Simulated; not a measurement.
ScGeCN in space group P3m1 (No. 156; Sc on 1b, Ge on 1c, C on 1b, N on 1c) at seven volumes, DFT-PBEsol with PAW potentials, shape and atoms relaxed at each. One row is withheld.

```
V (Å³/atom)  P (GPa)
-----------  -------
11.897         16.23
12.289         10.16
12.682          4.75
13.074          0.00
13.466         -4.13
13.858         -7.69
14.250             ?
```

Fit the shown pressures and predict the withheld one.

Third-order Birch–Murnaghan: P = (3/2)B₀(x^(7/2) − x^(5/2))[1 + (3/4)(B′ − 4)(x − 1)] with x = (V₀/V)^(2/3). Least squares on the six rows gives V₀ = 13.077 Å³/atom, B₀ = 146.8 GPa, B′ = 3.37. At V = 14.250, x = 0.9443 and P = -10.90 GPa. The run itself gave -10.72 GPa.

The start of the workflow was typed in or built on a structure type; neither database checked (COD, Materials Project) lists it. Whether it is the stable phase at ambient conditions was not checked. The PBEsol relaxation kept the symmetry of its start; its stability against distortions is not shown here. The run is not spin-polarised.

Potentials: the earlier of the program's two PAW sets. The files were generated under PBE; for other functionals the program regenerates the frozen cores, and for LDA and PBEsol the local potential too.
